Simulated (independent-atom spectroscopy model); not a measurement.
## X-ray reflectivity of CdTe / CeO₂ / Zr / La / Si

Calculated: specular X-ray reflectivity by Parratt recursion with Névot-Croce roughness and Henke factors; no beam divergence or background; θ is the grazing angle of incidence, not 2θ. Photon energy 8047.8 eV; layers from the top.

```tsv
layer	density (g/cm³)	thickness (nm)	roughness of its top (nm)
CdTe	5.35	41.7	0.29
CeO₂	6.41	46.6	0.86
Zr	5.91	4.11	0.94
La	5.63	6.7	0.56
Si	2.33	substrate	0.83
```

(θ (°), log₁₀ R): (0.060, -0.02), (0.070, -0.02), (0.080, -0.03), (0.090, -0.03), (0.100, -0.03), (0.110, -0.04), (0.120, -0.04), (0.130, -0.05), (0.140, -0.05), (0.150, -0.06), (0.160, -0.06), (0.170, -0.07), (0.180, -0.07), (0.190, -0.08), (0.200, -0.09), (0.210, -0.09), (0.220, -0.10), (0.230, -0.11), (0.240, -0.12), (0.250, -0.14), (0.260, -0.16), (0.270, -0.18), (0.280, -0.21), (0.290, -0.26), (0.300, -0.33), (0.310, -0.45), (0.320, -0.57), (0.330, -0.67), (0.340, -0.84), (0.350, -1.01), (0.360, -1.03), (0.370, -1.04), (0.380, -1.11), (0.390, -1.25), (0.400, -1.40), (0.410, -1.49), (0.420, -1.51), (0.430, -1.47), (0.440, -1.48), (0.450, -1.57)

The reflectivity stays below one half from 0.3° on. Away from its ends the grid shows 1 minimum deeper than 0.02 in log₁₀ R, and log₁₀ R is -1.6 at 0.45°.
